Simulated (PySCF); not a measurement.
A molecule has these computed properties:

orbital gap (r2SCAN/def2-TZVPD, PySCF; gas phase, geometry B3LYP-D3(BJ)/def2-TZVPD): 2.42 eV
highest occupied level (r2SCAN/def2-TZVPD, PySCF; gas phase, geometry B3LYP-D3(BJ)/def2-TZVPD): -14.25 eV
orbital gap (PBE/def2-TZVPD, PySCF; gas phase, geometry B3LYP-D3(BJ)/def2-TZVPD): 1.97 eV
mean static polarisability (PBE/def2-TZVPD, PySCF; gas phase, geometry B3LYP-D3(BJ)/def2-TZVPD): 30.8 bohr³
mean static polarisability (r2SCAN/def2-TZVPD, PySCF; gas phase, geometry B3LYP-D3(BJ)/def2-TZVPD): 30.4 bohr³
highest occupied level (PBE/def2-TZVPD, PySCF; gas phase, geometry B3LYP-D3(BJ)/def2-TZVPD): -13.98 eV

Question: To which candidate do these values belong?
A. H2Sb+ (SMILES [SbH2+])
B. C2H6Sb+ (SMILES [CH3][Sb+][CH3])
C. F2Sb+ (SMILES [F][Sb+][F])
D. I2Sb+ (SMILES [I][Sb+][I])

Answer: A, H2Sb+ (SMILES [SbH2+]). The others differ: C2H6Sb+ (SMILES [CH3][Sb+][CH3]) has mean static polarisability 59.3 bohr³ (PBE/def2-TZVPD, PySCF; gas phase, geometry B3LYP-D3(BJ)/def2-SVP) and highest occupied level -12.12 eV (PBE/def2-TZVPD, PySCF; gas phase, geometry B3LYP-D3(BJ)/def2-SVP); F2Sb+ (SMILES [F][Sb+][F]) has orbital gap 4.21 eV (PBE/def2-TZVPD, PySCF; gas phase, geometry B3LYP-D3(BJ)/def2-TZVP) and highest occupied level -15.91 eV (PBE/def2-TZVPD, PySCF; gas phase, geometry B3LYP-D3(BJ)/def2-TZVP); I2Sb+ (SMILES [I][Sb+][I]) has mean static polarisability 108 bohr³ (PBE/def2-TZVPD, PySCF; gas phase, geometry PBE0-D3(BJ)/def2-SVP) and orbital gap 1.61 eV (PBE/def2-TZVPD, PySCF; gas phase, geometry PBE0-D3(BJ)/def2-SVP).
